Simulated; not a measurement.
BAs:
```
BAs
1.0
    3.44692     0.00000     0.00000
   -1.72346     2.98512     0.00000
    0.00000     0.00000     7.45937
B As
3 3
Direct
  0.50000   0.00000   0.50000
  0.00000   0.50000   0.16667
  0.50000   0.50000   0.83333
  0.50000   0.00000   0.00000
  0.00000   0.50000   0.66667
  0.50000   0.50000   0.33333
```

Relaxed with r²SCAN. Independent-particle spectrum: no excitons, no local fields, no scissors shift; 0.1 eV broadening; ε₁ of the summed bands alone.

**Question.** Tabulate the dielectric function from DFT-r²SCAN with PAW potentials.

**Answer.** 

```csv
E (eV),ε₁ xx,ε₂ xx,ε₁ zz,ε₂ zz
0.0,13.61,0.00,15.46,0.00
0.3,13.66,0.00,15.53,0.00
0.6,13.83,0.00,15.73,0.00
0.9,14.11,0.00,16.07,0.00
1.2,14.52,0.00,16.59,0.00
1.5,15.11,0.00,17.33,0.00
1.8,15.92,0.00,18.36,0.00
2.1,17.04,0.00,19.81,0.00
2.4,18.66,0.00,22.00,0.00
2.7,21.27,0.06,26.28,0.47
3.0,25.44,0.80,29.52,3.56
3.3,33.46,4.10,38.89,6.23
3.6,36.45,17.36,38.75,27.65
3.9,36.79,40.90,32.34,35.72
4.2,8.05,45.09,22.09,46.00
4.5,-1.25,33.47,5.54,51.25
4.8,-4.99,27.78,-13.04,42.06
5.1,-7.08,21.26,-15.77,28.15
5.4,-6.97,18.64,-14.72,21.98
5.7,-7.35,15.72,-15.16,17.82
6.0,-6.88,13.32,-14.66,12.65
6.3,-7.33,11.62,-12.58,9.41
6.6,-6.61,9.59,-10.76,7.30
6.9,-6.20,8.70,-9.09,6.13
7.2,-6.02,7.78,-8.09,5.41
7.5,-5.82,6.61,-7.22,4.64
7.8,-5.09,5.93,-6.31,4.17
8.1,-4.82,5.46,-5.97,3.83
8.4,-4.58,4.99,-5.53,3.27
8.7,-4.31,4.84,-5.06,3.13
9.0,-4.36,4.39,-4.62,2.46
9.3,-4.38,3.79,-4.14,2.17
9.6,-4.01,3.26,-3.59,1.98
9.9,-3.79,2.94,-3.20,2.06
10.2,-3.45,2.58,-3.11,1.99
10.5,-3.24,2.40,-2.94,1.86
10.8,-3.05,2.16,-2.82,1.68
11.1,-2.83,2.00,-2.57,1.50
11.4,-2.69,1.79,-2.42,1.41
11.7,-2.45,1.62,-2.21,1.28
12.0,-2.29,1.56,-2.06,1.24
```

**Question.** From ε at 4.4 eV (xx: 0.67 + 35.74i), find n, k, the normal reflectivity and the absorption coefficient.

**Answer.** n = 4.27, k = 4.188, R = 62 %, α = 2kE/ħc = 1900000 cm⁻¹.

With all bands, ε∞ without local fields is 13.7 (xx = yy), 15.5 (zz).

Space group P6_222. The start of the workflow was typed in or built on a structure type; neither database checked (COD, Materials Project) lists it. It is not the phase usual at ambient conditions (space group No. 216). Symmetry was held in the r²SCAN relaxation; its stability against distortions is not shown here. Scalar-relativistic: spin–orbit coupling is off unless named, which matters more the heavier the elements.

Potentials: the later of the program's two PAW sets.
